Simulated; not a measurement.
# Relaxing NbGeAs

Method: DFT r2SCAN, scalar-relativistic, plane waves, PAW. Settings: 500 eV cutoff, 10×10×6 k-mesh, Gaussian smearing of 0.10 eV, no spin polarisation.

What was changed in NbSiAs: Si → Ge on all its sites, cell and atoms relaxed.

Command:

```bash
dft run input.yaml --threads 1 --pin off --max-ram 2560MiB --backend cpu --events-out ev --progress --plain --runs-dir out
```

Input:

```yaml
crystal:
  lattice:
    - [3.5884269908, 0.0, 0.0]
    - [0.0, 3.5884269908, 0.0]
    - [0.0, 0.0, 7.9415453502]
  atoms:
    - { symbol: Nb, position: [0.5, 0.0, 0.2617074365] }
    - { symbol: Nb, position: [0.0, 0.5, 0.7382925635] }
    - { symbol: Ge, position: [0.0, 0.0, 0.0] }
    - { symbol: Ge, position: [0.5, 0.5, 0.0] }
    - { symbol: As, position: [0.5, 0.0, 0.6095014324] }
    - { symbol: As, position: [0.0, 0.5, 0.3904985676] }
basis:
  ecutwfc: 500
kpoints:
  mp_grid: { grid: [10, 10, 6] }
hamiltonian:
  xc: r2scan
scf:
  occupations: { method: gaussian, width: 0.1 }
output:
  forces: true
  stress: true
  eigenvalues: true
relax:
  adjacent_minimum: "off"
  f_tol: 0.01
  max_steps: 60
  cell: { stress_tol: 0.1 }
```

F is the free energy. Steps run on the plane waves of an earlier cell, but the last one, and at times one on the way, on a freshly chosen basis, so a repeated geometry can differ a little in energy.

Steps:

| step | F − F(1) (eV) | largest force component (eV/Å) | V (Å³/atom) | P (GPa) |
| --- | --- | --- | --- | --- |
| 1 | 0.0000 | 0.059 | 17.044 | -0.21 |
| 2 | -0.0003 | 0.051 | 17.005 | 0.21 |
| 3 | -0.0007 | 0.007 | 17.021 | 0.01 |
| 4 | -0.0006 | 0.007 | 17.021 | 0.01 |

Relaxed structure:

```xyz
6
Lattice="3.5849 0.0000 0.0000 0.0000 3.5849 0.0000 0.0000 0.0000 7.9467" Properties=species:S:1:pos:R:3 pbc="T T T"
Nb    1.7924    0.0000    2.0769
Nb    0.0000    1.7924    5.8698
Ge    0.0000    0.0000    0.0000
Ge    1.7924    1.7924    0.0000
As    1.7924    0.0000    4.8504
As    0.0000    1.7924    3.0963
```

Symmetry: P4/nmm, No. 129, tetragonal system. The conventional cell has a = 3.585 Å, b = 3.585 Å, c = 7.947 Å, α = 90.00°, β = 90.00°, γ = 90.00°. Around Nb (site symmetry 4mm) lie 5 As at 2.73 to 2.77 Å and 4 Ge at 2.74 Å. Around Ge (site symmetry -4m2) lie 4 Ge at 2.53 Å and 4 Nb at 2.74 Å. Around As (site symmetry 4mm) lie 5 Nb at 2.73 to 2.77 Å and 4 As at 3.08 Å.

The run converged. It took 3.4 min on 1 thread of Arm Neoverse V2, on a shared host, peak memory 0.82 GiB.